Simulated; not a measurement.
## AcO (PbO-type structure)

Level of theory: DFT, PBEsol, scalar-relativistic, no spin polarisation; plane waves to 600 eV with PAW datasets, 8×8×6 k-mesh, Gaussian smearing of 0.05 eV; PAW files: the program's generated set soft_2.

```cif
data_structure
_symmetry_space_group_name_H-M 'P 1'
_symmetry_Int_Tables_number 1
_cell_length_a 4.2861
_cell_length_b 4.2861
_cell_length_c 6.2729
_cell_angle_alpha 90.000
_cell_angle_beta 90.000
_cell_angle_gamma 90.000
_cell_volume 115.24
loop_
_atom_site_label
_atom_site_type_symbol
_atom_site_fract_x
_atom_site_fract_y
_atom_site_fract_z
_atom_site_occupancy
Ac1 Ac 0.50000 0.00000 0.19287 1
Ac2 Ac 0.00000 0.50000 0.80713 1
O1 O 0.00000 0.00000 0.00000 1
O2 O 0.50000 0.50000 0.00000 1
```

The structure was built from a prototype; whether the compound forms in it isn't claimed.

The cell is relaxed to zero pressure at this level.

Path: Γ–X–M–Γ–Z–R–A–Z | X–R | M–A, with Γ = (0.000, 0.000, 0.000), X = (0.000, 0.500, 0.000), M = (0.500, 0.500, 0.000), Z = (0.000, 0.000, 0.500), R = (0.000, 0.500, 0.500), A = (0.500, 0.500, 0.500) in reciprocal vectors of the calculation's cell.

Is it a metal or an insulator, and if it has a gap, where are the band edges on this path?

A metal: bands cross the Fermi level.

Bands as a text map, energy in eV from the Fermi level (dashes), each leg drawn with the same width:
```
  2.86 |   *****               *   ******* ***    ** ** ******* ***     ***
  2.57 |***   *            *************      **** *******                 
  2.29 |      ***         *       *     ***           * * *******          
  2.00 |   ***                  **    *   ****       * *         **        
  1.71 |***      *       * *****         *    *     *                      
  1.43 |**        *       * ****       **      *      *                    
  1.14 |  *        *    ** *    *               *  * **                    
  0.86 |   *        *   *        *     **        * **  *                   
  0.57 |             ***  *       *   *  *        **               ********
  0.29 |    *        *****         ***    *     **      **         ******* 
  0.00 |-----*----***---*------------------*****---*------------***--------
 -0.29 |      * **       *               **         **      ****           
 -0.57 |      **                       **             *   **               
 -0.86 |     *            *           *                **                  
 -1.14 |    *                      ***                   *                 
 -1.43 |   *               *      *                                        
 -1.71 |  *                     **                                         
 -2.00 |**                  ****                                           
 -2.29 |                                                                   
 -2.57 |                                                                   
 -2.86 |                                                                   
 -3.14 |                                                                   
 -3.43 |                                                                   
 -3.71 |               ***                         ***                     
 -4.00 |          ******  **                   *****  **           ********
 -4.29 |******   *      *   ***************  **     *   **                 
 -4.57 |    *****   **** ***           *** **   ********  *****************
 -4.86 |************    ************************    ***************        
        Γ      X      M      Γ      Z      R      A      ZX       RM      A
```

A formal count (Ac³⁺, O²⁻) leaves 1 electron a formula unit beyond the anions' closed shells. It goes into the bands above the anion p states, which fits the metal found.

These numbers lack spin–orbit coupling.

Time and hardware: the PBEsol single point behind this (4 atoms in its input) took 25 s of wall time on 4 threads of Intel Xeon Platinum 8488C (Sapphire Rapids), with a peak memory of 1.2 GiB. The command was `dft run input.yaml --threads 4 --pin off --max-ram 4096MiB --backend cpu --events-out ev --progress --plain --runs-dir out`. The host was shared, so the time is rough. The program was a development build.
